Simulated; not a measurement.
Given:

AlN:
```cif
data_Al4N4
_chemical_formula_sum 'Al4 N4'
_space_group_name_H-M_alt 'Fm-3m'
_space_group_IT_number 225
_space_group_name_Hall '-F 4 2 3'
_cell_length_a 4.04526
_cell_length_b 4.04526
_cell_length_c 4.04526
_cell_angle_alpha 90.000
_cell_angle_beta 90.000
_cell_angle_gamma 90.000
loop_
_atom_site_label
_atom_site_type_symbol
_atom_site_symmetry_multiplicity
_atom_site_Wyckoff_symbol
_atom_site_fract_x
_atom_site_fract_y
_atom_site_fract_z
_atom_site_occupancy
Al1 Al 4 b 0.50000 0.50000 0.50000 1
N1 N 4 a 0.00000 0.00000 0.00000 1
```
(The calculation used a cell of 2 atoms; values per cell refer to that cell.)

This is the PBEsol-relaxed structure.

### Question
All from PBEsol (plane waves, PAW), unless another level is named. Give the band gap.

### Answer
4.55 eV (indirect).

### Question
Next, the valence-band maximum?

### Answer
at Γ.

### Question
Predict the weight of the conduction-edge state by species (Voronoi cells).

### Answer
Al 70 %, N 30 %.

This is a known high-pressure phase of the composition, computed here at zero pressure and temperature. Symmetry was held in the PBEsol relaxation; phonons on a q-mesh show no instability. The volume moved by -16 % from the start of the relaxation.

Potentials: the later of the program's two PAW sets.
